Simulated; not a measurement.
## Bi-209 nuclear quadrupole resonance in Bi2S3

Cell: a structure deposited in the COD, taken as it stands.

```
Bi S
1.0
    11.31900    0.00000    0.00000
     0.00000    3.99200    0.00000
     0.00000    0.00000   11.17000
Bi S
8 12
Direct
  0.34019 0.25000 0.46549
  0.65981 0.75000 0.53451
  0.15981 0.75000 0.96549
  0.84019 0.25000 0.03451
  0.48383 0.75000 0.17441
  0.51617 0.25000 0.82559
  0.01617 0.25000 0.67441
  0.98383 0.75000 0.32559
  0.28410 0.75000 0.30620
  0.71590 0.25000 0.69380
  0.21590 0.25000 0.80620
  0.78410 0.75000 0.19380
  0.37670 0.25000 0.05780
  0.62330 0.75000 0.94220
  0.12330 0.75000 0.55780
  0.87670 0.25000 0.44220
  0.54900 0.25000 0.37100
  0.45100 0.75000 0.62900
  0.95100 0.75000 0.87100
  0.04900 0.25000 0.12900
```

Atoms are numbered from 1 in the order listed; like atoms form one site, named after its first atom.

The numbers come from a DFT calculation (PBE, plane waves and PAW, scalar-relativistic, 420 eV cutoff, Γ-centred 3×7×3 k-points, Fermi–Dirac smearing 0.02 eV).

Bi-209: I = 9/2, Q = -516.0 mb (year-2017 value). Static lattice, zero field.

Sites with a gradient: Bi1 (atoms 1, 2, 3, 4; 7 S at 2.59–3.33 Å); Bi5 (atoms 5, 6, 7, 8; 7 S at 2.67–3.41 Å).

(1) The simulated spectrum has lines at 12.3, 12.8, 13.2, 18.0, 18.7, 25.0, 26.0, 39.1, 52.2 MHz. Sort them into the sets that belong together, and say which site each set most likely comes from.

Answers

(1) For I = 9/2 and η = 0 the lines are |C_Q|/24 times 1, 2, 3 and 4; η shifts the lowest up most. At large η the states mix, and weaker lines appear at sums of the main ones; lines under 5 % of the strongest are left out. Bi1: 13.2, 26.0, 39.1, 52.2 MHz (|C_Q| = 313 MHz, η = 0.04). Bi5: 12.3, 12.8, 18.0, 18.7, 25.0 MHz (|C_Q| = 122 MHz, η = 0.96).

The sites follow from the calculation. Like point charges on the first shell alone (each adding as 1/d³) would give the same order.

The values hang on the deposited positions: relaxing the atoms moves V_zz on Bi1 from -25.1 to -19.20, on Bi5 from -9.76 to -7.55. Spin–orbit coupling is left out, which by the program's warning shifts gradients at and beside heavy atoms such as Bi by some per cent, and by up to a factor of two. Newer work puts Q(²⁰⁹Bi) near −420 mb, which would lower these couplings by about a fifth.

Run times: of two timed runs behind this (inputs of 20 atoms), the shorter took 59 s of wall time and the longer 2.9 min, on 2 threads of Intel Xeon at 2.5 GHz (Skylake/Cascade Lake). Launch command: `dft run input.yaml --threads 2 --pin off --max-ram 5120MiB --backend cpu --events-out ev --progress --plain --runs-dir out`. The hosts were shared with other jobs. The program was a development build.
